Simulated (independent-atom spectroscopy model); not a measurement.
**X-ray reflectivity of TiSi₂ / InP**

Simulated: specular X-ray reflectivity by Parratt recursion with Névot-Croce roughness and Henke factors; no beam divergence or background; θ is the grazing angle of incidence, not 2θ. Photon energy 8047.8 eV; layers from the top.

```
layer  density (g/cm³)  thickness (nm)  roughness of its top (nm)
TiSi₂                4            9.67                       0.78
  InP             4.81       substrate                       0.57
```

```
θ (°)  log₁₀ R
  0.1    -0.02
 0.15    -0.03
  0.2    -0.04
 0.25    -0.08
  0.3    -0.37
 0.35    -1.27
  0.4    -1.68
 0.45    -1.89
  0.5    -2.06
 0.55    -2.24
  0.6    -2.46
 0.65    -2.71
  0.7    -2.97
 0.75    -3.19
  0.8    -3.35
 0.85    -3.44
  0.9    -3.51
 0.95    -3.61
    1    -3.74
 1.05    -3.92
  1.1    -4.14
 1.15    -4.37
  1.2    -4.56
 1.25    -4.66
  1.3    -4.71
 1.35    -4.75
  1.4    -4.84
 1.45    -4.97
  1.5    -5.15
 1.55    -5.40
  1.6    -5.66
 1.65    -5.88
  1.7    -5.96
 1.75    -5.97
  1.8    -5.98
 1.85    -6.05
  1.9    -6.18
 1.95    -6.39
    2    -6.69
 2.05    -7.05
  2.1    -7.37
 2.15    -7.41
  2.2    -7.31
 2.25    -7.27
  2.3    -7.31
 2.35    -7.45
  2.4    -7.69
 2.45    -8.04
  2.5    -8.59
```

The reflectivity stays below one half from 0.3° on. Away from its ends the grid shows 1 minimum deeper than 0.02 in log₁₀ R, and log₁₀ R is -8.6 at 2.5°.
